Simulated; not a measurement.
Q: Each is relaxed and computed with an electronic-structure code at the r²SCAN level (PAW). Which is the only one with a gap?
A) Si2Mo, MoSi2 or CaC2 type
B) CoSi2, fluorite or antifluorite type
C) TiSi2, Fddd (Ti on 8b, Si on 16f)
D) Si3N4, Fd-3m (Si on 16c, Si on 8b, N on 32e)

A: D, Si3N4, Fd-3m (Si on 16c, Si on 8b, N on 32e). Si3N4: gap 4.03 eV; TiSi2: metal; Si2Mo: metal; CoSi2: metal. All cells were relaxed under the symmetry of their starts (and spin orders); stability against distortions was not tested throughout. Rows with no word on spin ran without spin polarisation. Scalar-relativistic: spin–orbit coupling is off unless named, which matters more the heavier the elements.

Potentials: the earlier of the program's two PAW sets. The files were generated under PBE; for other functionals the program regenerates the frozen cores, and for LDA and PBEsol the local potential too.
